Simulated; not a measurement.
MgAl2O4 (spinel, Fd-3m), DFT-PBEsol with PAW potentials. The conduction-band minimum lies at Γ, with 1 equivalent valley. Second derivatives d²E/dk² of the lowest band at one valley (eV·Å²), along Cartesian directions:

```json
[
 {"direction": "[100]", "d²E/dk²": "20.47"},
 {"direction": "[010]", "d²E/dk²": "20.47"},
 {"direction": "[001]", "d²E/dk²": "20.47"},
 {"direction": "[110]", "d²E/dk²": "20.47"},
 {"direction": "[101]", "d²E/dk²": "20.47"},
 {"direction": "[011]", "d²E/dk²": "20.47"}
]
```

Find the principal effective masses, the density-of-states mass and the conductivity mass.

Off-diagonal terms follow from H_xy = H[110] − (H_xx + H_yy)/2, and m*/mₑ = 7.620 eV·Å² over each eigenvalue: 0.37, 0.37, 0.37. One valley's DOS mass (m₁m₂m₃)^(1/3) = 0.37, conductivity mass 3/(Σ 1/mᵢ) = 0.37 mₑ.

What effective density of states Nc follows at 300 K for parabolic valleys?

Nc = 2.509e19 × 1 × (0.37)^(3/2) ≈ 5.6e18 cm⁻³.

With the computed static dielectric constant 8.31 (mean of the diagonal), estimate a hydrogenic donor's binding energy and radius.

E = 13.606 eV × 0.37/8.31² ≈ 73 meV; a = 0.529 Å × ε/m* ≈ 12 Å. Semilocal masses tend to be too small where the gap is.

Symmetry was held in the PBEsol relaxation; phonons on a q-mesh show no instability.

Potentials: the earlier of the program's two PAW sets. The files were generated under PBE; for other functionals the program regenerates the frozen cores, and for LDA and PBEsol the local potential too.
